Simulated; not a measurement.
Consider the following.

BiClO:
```yaml
crystal:
  lattice:
    - [3.90954, 0.00000, 0.00000]
    - [0.00000, 3.90954, 0.00000]
    - [0.00000, 0.00000, 8.15189]
  atoms:
    - { symbol: Bi, position: [0.00000, 0.50000, 0.84318] }
    - { symbol: Bi, position: [0.50000, 0.00000, 0.15682] }
    - { symbol: Cl, position: [0.50000, 0.00000, 0.67226] }
    - { symbol: Cl, position: [0.00000, 0.50000, 0.32774] }
    - { symbol: O, position: [0.00000, 0.00000, 0.00000] }
    - { symbol: O, position: [0.50000, 0.50000, 0.00000] }
```

This is the PBE-relaxed structure.

### Question
All from plane-wave PAW PBE, unless another level is named. Predict the formation energy from the elements (no fitted shifts).

### Answer
-1.24 eV/atom.

### Question
Give the smallest direct gap on the standard path.

### Answer
3.07 eV.

### Question
And the band gap?

### Answer
2.62 eV (indirect).

### Question
Predict the valence-band maximum.

### Answer
on the Z–R line, 83 % of the way from Z.

Space group P4/nmm. The first step of the workflow began from a Materials Project structure, measured or hypothetical; the Crystallography Open Database files this formula in space group No. 129, but the cells were not matched. Its standing as an ambient phase is unchecked. Symmetry was held in the PBE relaxation; whether a distortion lowers the energy is not shown. A crystal of weakly bound layers computed without a dispersion correction: the cell and the soft elastic constants depend strongly on that. The references are the lowest solids computed at this level, not always the standard phases (solids in place of the gases). Scalar-relativistic: spin–orbit coupling is off unless named, which matters more the heavier the elements.

Potentials: the later of the program's two PAW sets.
